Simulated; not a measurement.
AlAs:
Space group F-43m (No. 216); a = b = c = 5.678 Å, α = β = γ = 90.00°

| atom | site | symmetry | x | y | z |
|---|---|---|---|---|---|
| As | 4c | -43m | 0.2500 | 0.2500 | 0.2500 |
| Al | 4a | -43m | 0.0000 | 0.0000 | 0.0000 |
(The calculation used a cell of 2 atoms; values per cell refer to that cell.)

Relaxed with r²SCAN. The unnamed program at the r²SCAN level (PAW) gives a gap of 1.81 eV.

### Question
What gap does HSE06 give on the same cell (PAW)?

### Answer
2.09 eV, 0.28 eV more. The hybrid was solved on a coarser mesh and at special points; its gap is the smallest among all of these.

```
k  v1 r²SCAN  c1 r²SCAN  v1 HSE06  c1 HSE06
-  ---------  ---------  --------  --------
Γ       0.00       2.63       [?]       [?]
X      -2.22       1.81     -2.35      2.09
L      -0.84       2.62       [?]       [?]
W      -2.85       4.72       [?]       [?]
K      -1.84       2.64       [?]       [?]
```

### Question
Top valence (v1) and lowest conduction level (c1) in eV from each method's valence maximum (which need not be a listed point): supply the withheld HSE06 values.

### Answer

- K, v1 HSE06: -1.95
- K, c1 HSE06: 2.94
- W, v1 HSE06: -3.01
- W, c1 HSE06: 5.08
- Γ, v1 HSE06: 0.00
- Γ, c1 HSE06: 2.88
- L, v1 HSE06: -0.89
- L, c1 HSE06: 2.89

Cost on shared cores: the r²SCAN run (SCF on a 8×8×8 mesh, then bands and DOS) roughly 27 core-seconds, the HSE06 run (SCF on 6×6×6, then a few points) about 110 core-seconds (a rough figure); the tasks are unlike.

The r²SCAN relaxation kept the symmetry of its start; phonons on a q-mesh show no instability. Spin–orbit coupling is left out wherever it is not named.

Potentials: the later of the program's two PAW sets.
